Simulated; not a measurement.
Consider the following.

hypothetical Hf (diamond)

```
CELL_PARAMETERS angstrom
      0.00000     3.27229     3.27229
      3.27229     0.00000     3.27229
      3.27229     3.27229     0.00000
ATOMIC_POSITIONS crystal
  Hf 0.25000 0.25000 0.25000
  Hf 0.00000 0.00000 0.00000
```

A phonon eigenvector at Γ is frozen into this cell: atom i moves by Q times the vector below, so Q is the largest atomic displacement, in Å. The cell is held. It is one choice among 3 degenerate patterns.

```csv
atom,x,y,z
Hf1,0.000,0.000,1.000
Hf2,0.000,0.000,-1.000
```

These are PBE (plane waves to 420 eV, PAW, scalar-relativistic) values and carry that method's errors. k mesh 12×12×12 (Γ-centred), Fermi-Dirac smearing 0.05 eV. E stands for the smeared free energy. With partly filled bands, energies and forces of such displacements shift with the k mesh and the smearing. Hf is run without spin polarisation. Hf was placed on the diamond prototype; in this space group it isn't among the measured cells at hand, so it is a hypothetical phase, unless it forms under other conditions; the measured ambient cells at hand have space group No. 194. Hf was relaxed with its symmetry unable to fall. Spin-orbit coupling is left out, though Hf is heavy. The zero of ΔE is the undisplaced structure.

The scan covers Q from -0.100 to 0.100 Å in 13 points.

Task: Which space group does the distorted structure have?

Result: Imma (No. 74), lowered from Fd-3m.

Task: Is the energy the same for equal positive and negative displacements?

Result: Even: the same for both signs.

Task: What is the energy change at Q = 0.100 Å?

Result: 23.9 meV/cell.

Task: What harmonic wavenumber does the curvature at Q = 0 give?

Result: 69 cm⁻¹.

(A displaced cell: forces are minus the slopes of the energy, force constants its curvatures, and phonons follow from these.)
